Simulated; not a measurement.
**Data sheet: CoC (DFT)**

CoC:
```xyz
2
Lattice="0.0000 1.9914 1.9914 1.9914 0.0000 1.9914 1.9914 1.9914 0.0000" Properties=species:S:1:pos:R:3 pbc="T T T"
Co     0.0000     0.0000     0.0000
C      1.9914     1.9914     1.9914
```
The run is spin-polarised; directions of the spins, atom by atom: ↑ 0.

Space group Fm-3m (No. 225), rock salt; conventional cell a = b = c = 3.983 Å, α = β = γ = 90.00°.

Method: plane-wave PAW r²SCAN. The cell and atoms are relaxed at this level. Other levels are named where they apply.

Cell and energy:

```
Property                                                     Result
-----------------------------------------------------  ------------
Volume per atom                                             7.90 Å³
Density                                                  7.46 g/cm³
Formation energy from the elements (no fitted shifts)  0.86 eV/atom
```

Electronic structure:

```
Property                                                                     Value
------------------------------------  --------------------------------------------
Electronic character                                             metallic (no gap)
Density of states at the Fermi level  0.70 states/eV per atom (mean over ±0.08 eV)
```

Magnetism:

```
Property                   Value
--------------  ----------------
Magnetic order     ferromagnetic
Net moment      0.22 μB per atom
```

Mechanics:

```
Quantity                              Value
----------------------------------  -------
Bulk modulus (Birch–Murnaghan fit)  322 GPa
Pressure derivative B′                  4.4
```

The start of the workflow was typed in or built on a structure type; neither database checked (COD, Materials Project) lists it. Whether it is the stable phase at ambient conditions was not checked. The r²SCAN relaxation kept the symmetry of its start; its stability against distortions is not shown here. Spin order of the final state: ferromagnetic, the only order run, not a proven ground state. The cell computed holds one magnetic atom, so no antiferromagnetic order was within reach. Its formation energy is positive at this level, so the cell may be metastable or incomplete. Other orbital occupations within this spin state were not tried. For itinerant 3d metals, meta-GGAs of the SCAN family and hybrids are commonly reported to give too large moments. The references are the lowest solids computed at this level, not always the standard phases.

Potentials: the earlier of the program's two PAW sets.
